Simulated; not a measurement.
Here is the system:

AlN:
```cif
data_Al4N4
_chemical_formula_sum 'Al4 N4'
_space_group_name_H-M_alt 'P 1'
_space_group_IT_number 1
_cell_length_a 5.29389
_cell_length_b 5.29389
_cell_length_c 3.10871
_cell_angle_alpha 90.000
_cell_angle_beta 90.000
_cell_angle_gamma 90.000
loop_
_space_group_symop_operation_xyz
  'x, y, z'
loop_
_atom_site_label
_atom_site_type_symbol
_atom_site_fract_x
_atom_site_fract_y
_atom_site_fract_z
_atom_site_occupancy
Al1 Al 0.32286 0.67714 0.00000 1
Al2 Al 0.67714 0.32286 0.00000 1
Al3 Al 0.82286 0.82286 0.50000 1
Al4 Al 0.17714 0.17714 0.50000 1
N1 N 0.31530 0.31530 0.00000 1
N2 N 0.68470 0.68470 0.00000 1
N3 N 0.18470 0.81530 0.50000 1
N4 N 0.81530 0.18470 0.50000 1
```

This is the PBEsol-relaxed structure.

Question: All from the unnamed program at the PBEsol level (PAW), unless another level is named. Give the electron effective mass.

Answer: 0.32, 0.32, 0.34 mₑ (principal values).

Question: Next, the band gap?

Answer: 3.75 eV (smallest direct gap 3.76 eV).

Question: Next, the HSE06 gap on the PBEsol cell?

Answer: 5.15 eV.

Question: Give the formation energy from the elements (no fitted shifts).

Answer: -1.42 eV/atom.

Question: What about the conduction-band minimum?

Answer: at Γ.

Space group P4_2/mnm. The start of the workflow was typed in or built on a structure type; neither database checked (COD, Materials Project) lists it. It is not the phase usual at ambient conditions (space group No. 186, 216). Symmetry was held in the PBEsol relaxation; its stability against distortions is not shown here. The references are the lowest solids computed at this level, not always the standard phases (solids in place of the gases).

Potentials: the earlier of the program's two PAW sets. The files were generated under PBE; for other functionals the program regenerates the frozen cores, and for LDA and PBEsol the local potential too.
